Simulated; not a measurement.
W2NS2:
```yaml
crystal:
  lattice:
    - [3.03226, 0.00000, 0.00000]
    - [-1.51613, 2.62602, 0.00000]
    - [0.00000, 0.00000, 38.00000]
  atoms:
    - { symbol: S, position: [0.00000, 0.00000, 0.42177] }
    - { symbol: W, position: [0.66667, 0.33333, 0.46338] }
    - { symbol: N, position: [0.00000, 0.00000, 0.50000] }
    - { symbol: W, position: [0.33333, 0.66667, 0.53662] }
    - { symbol: S, position: [0.00000, 0.00000, 0.57823] }
```
Free-standing layer in the xy plane with vacuum along z and no interaction between images.

Relaxed with r²SCAN+D4.

All from plane-wave PAW r²SCAN+D4, unless another level is named. Give the electronic character.

metallic.

Give the gap with spin–orbit coupling.

none.

Predict the work function.

3.77 eV.

Space group P-3m1 (M2XT2 MXene (hcp sites)-type). The layer was typed in or built on a layer type; whether it exists free-standing was not checked. The r²SCAN+D4 relaxation kept the symmetry of its start; whether a distortion lowers the energy is not shown. The workflow began spin-polarised and lost its moments. Scalar-relativistic: spin–orbit coupling is off unless named, which matters more the heavier the elements.

Potentials: the later of the program's two PAW sets.
